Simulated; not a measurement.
Ti3O in space group P-31c (No. 163; Ti on 12i, O on 2d, O on 2a), the unnamed program at the PBE level (PAW), all energies at zero smearing, with the estimated change up to a 700 eV cutoff added, with one set of potentials and settings (totals compare only within such a set). Cell of 16 atoms (12 Ti, 4 O): -32278.269 eV.

```tsv
element	reference phase	E (eV/atom)
Ti	P6/mmm, 3 atoms in the cell	-2499.6739
O	C2/m, 4 atoms in the cell, spin-polarised	-565.0000
```

Formation energy per atom, worked out: (-32278.269 − 12×(-2499.6739) − 4×(-565.0000))/16 = -1.386 eV/atom (-134 kJ per mol of atoms), at 0 K, without zero-point energy or fitted corrections.

The first step of the workflow began from a Materials Project structure, measured or hypothetical; the Crystallography Open Database files this formula in space group No. 163, but the cells were not matched. Whether it is the stable phase at ambient conditions was not checked. Symmetry was held in the PBE relaxation; its stability against distortions is not shown here. No spin polarisation was allowed. The references are the lowest solids computed at this level, not always the standard phases (solids in place of the gases).

Potentials: the later of the program's two PAW sets.
